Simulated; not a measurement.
ZrSe2:
```
CELL_PARAMETERS angstrom
      3.79746     0.00000     0.00000
     -1.89873     3.28870     0.00000
      0.00000     0.00000     6.26187
ATOMIC_POSITIONS crystal
  Zr 0.00000 0.00000 0.00000
  Se 0.33333 0.66667 0.24976
  Se 0.66667 0.33333 0.75024
```

Relaxed with r²SCAN+D4.

Problem. Give the Bader charges and basin volumes of the independent atoms, r²SCAN+D4 (plane waves, PAW).

Solution. 

```json
[
 {"atom": "Zr1", "Bader charge (e)": "+2.04", "Bader volume (Å³)": "13.3"},
 {"atom": "Se2", "Bader charge (e)": "-1.02", "Bader volume (Å³)": "32.5"}
]
```

Space group P-3m1 (CdI2 type). Symmetry was held in the r²SCAN+D4 relaxation. No spin polarisation was allowed.

Potentials: the later of the program's two PAW sets.
